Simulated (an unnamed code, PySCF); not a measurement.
Q: A design asks for orbital gap 9.1 to 14 eV (M06-2X/def2-TZVP, PySCF); atomisation energy 990 to 1400 kcal/mol (CCSD(T)/CBS(cc-pVTZ,cc-pVQZ) + [CCSDT(Q) - CCSD(T)]/cc-pVDZ + core + X2C, the unnamed code); highest occupied level -8.4 to -5.8 eV (PBE/def2-TZVP, PySCF). Name two substances that qualify by these calculations.

A: Two substances that fit, though others may too:

```
substance               orbital gap  atomisation energy  highest occupied level                                                                                            conditions
----------------------  -----------  ------------------  ----------------------  ----------------------------------------------------------------------------------------------------
C4H8 (SMILES C1CCC1)       11.78 eV     1151.4 kcal/mol                -7.23 eV   gas phase, geometry PBE0-D3(BJ)/def2-SVP (orbital levels) and B3LYP-D3(BJ)/def2-TZVP (atomisation energy); electronic, to ground-state atoms. No spin-orbit coupling
C5H6 (SMILES C#CC1CC1)      9.99 eV     1143.4 kcal/mol                -6.02 eV  gas phase, geometry B3LYP-D3(BJ)/def2-SVP (orbital levels) and B3LYP-D3(BJ)/def2-TZVP (atomisation energy); electronic, to ground-state atoms. No spin-orbit coupling
```

Stability and synthesis are not judged here.
